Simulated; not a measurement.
**La3B6Ir8: frames of a relaxation, V_Ir, charge +0, atoms relaxed at the host's cell**

All numbers are calculated (PBE, no spin polarisation, no spin-orbit coupling; PAW set soft_2, 420 eV, k-mesh 4×4×4 shifted by half a step), not measured.

Positions in Å and forces in eV/Å; free energies count from the last frame.

```
17
Lattice="-5.539 0.000 -3.180 2.770 4.797 -3.180 2.770 -4.797 -3.180" Properties=species:S:1:pos:R:3:forces:R:3 pbc="T T T" step=1 dE=0.394eV
La    0.000    0.000   -6.360   -0.015   -0.023   -0.014
La    0.000    0.000   -3.180    0.272   -0.079   -0.147
La   -5.539    0.000   -3.180   -0.180   -0.009    0.145
B    -2.770   -1.599   -3.180    0.127   -0.206   -0.025
B     2.870   -1.622   -6.389   -0.748    0.051    0.342
B     2.801   -1.671   -3.271   -0.005    0.425    1.025
B     0.018   -3.310   -3.089   -0.121    0.193   -0.602
B    -2.744    1.585   -6.341    0.229   -0.109   -0.324
B    -2.770    1.599   -3.180    0.079    0.036   -0.026
Ir   -2.770    0.000   -4.770    0.297   -0.058    0.075
Ir   -2.770    0.000   -1.590   -0.211    0.152    0.158
Ir    1.385    2.398   -4.770    1.211   -0.478   -0.247
Ir   -4.154    2.398   -4.770   -0.955    0.329   -0.272
Ir   -1.385   -2.398   -4.770    0.053   -0.018    0.052
Ir   -4.154   -2.398   -4.770   -1.047   -0.455   -0.192
Ir   -1.385    2.398   -4.770    0.007    0.045    0.069
Ir    1.385   -2.398   -4.770    1.007    0.205   -0.015
```

```
17
Lattice="-5.539 0.000 -3.180 2.770 4.797 -3.180 2.770 -4.797 -3.180" Properties=species:S:1:pos:R:3:forces:R:3 pbc="T T T" step=3 dE=0.019eV
La    0.001   -0.010   -6.357    0.013   -0.016   -0.039
La    0.115   -0.004   -3.200    0.019    0.013   -0.099
La   -5.628   -0.014   -3.167   -0.024   -0.022    0.141
B    -2.764   -1.661   -3.185   -0.003    0.039   -0.009
B     2.812   -1.624   -6.421   -0.165    0.036    0.129
B     2.787   -1.611   -3.134   -0.006    0.061    0.065
B     0.026   -3.270   -3.216   -0.046    0.095    0.023
B    -2.754    1.557   -6.320   -0.022    0.045   -0.084
B    -2.754    1.649   -3.175    0.011   -0.021    0.004
Ir   -2.792    0.002   -4.700    0.149   -0.059    0.003
Ir   -2.740   -0.001   -1.640   -0.135   -0.052   -0.128
Ir    1.451    2.339   -4.807    0.009   -0.062   -0.108
Ir   -4.225    2.454   -4.749    0.234   -0.055    0.042
Ir   -1.374   -2.400   -4.761   -0.012   -0.022    0.064
Ir   -4.221   -2.473   -4.765    0.072    0.028    0.092
Ir   -1.387    2.396   -4.779    0.053    0.036    0.034
Ir    1.467   -2.349   -4.775   -0.146   -0.044   -0.131
```

```
17
Lattice="-5.539 0.000 -3.180 2.770 4.797 -3.180 2.770 -4.797 -3.180" Properties=species:S:1:pos:R:3:forces:R:3 pbc="T T T" step=6 dE=0.000eV
La    0.008   -0.013   -6.361   -0.002    0.003    0.002
La    0.137    0.002   -3.211   -0.007   -0.007   -0.004
La   -5.653   -0.026   -3.151    0.001   -0.001    0.003
B    -2.769   -1.661   -3.188   -0.004   -0.001   -0.001
B     2.784   -1.608   -6.398   -0.005    0.006    0.000
B     2.782   -1.587   -3.138    0.003    0.003    0.003
B     0.009   -3.238   -3.224   -0.002    0.001    0.002
B    -2.760    1.582   -6.324   -0.002   -0.001    0.000
B    -2.750    1.635   -3.172    0.000   -0.001    0.000
Ir   -2.770   -0.009   -4.708   -0.010   -0.003    0.001
Ir   -2.749   -0.016   -1.653    0.005   -0.003   -0.001
Ir    1.457    2.334   -4.818    0.008    0.001   -0.011
Ir   -4.207    2.437   -4.724    0.002    0.002    0.006
Ir   -1.376   -2.411   -4.769    0.009   -0.004   -0.001
Ir   -4.215   -2.464   -4.758   -0.005    0.001    0.009
Ir   -1.375    2.386   -4.768    0.000    0.002   -0.003
Ir    1.465   -2.359   -4.787    0.008    0.002   -0.004
```

Wall time of the runs: PBE single point (18 atoms), 3.9 s; PBE cell relaxation (6 atoms), 9.6 s; PBE relaxation (17 atoms), 79 s. They ran on 8 threads of Intel Xeon Platinum 8488C (Sapphire Rapids). Launch command: `dft run input.yaml --threads 8 --pin off --max-ram 14336MiB --backend cpu --events-out ev --progress --plain --runs-dir out`. This isn't a like-for-like benchmark. The machines were shared with other jobs. The program was a development build.
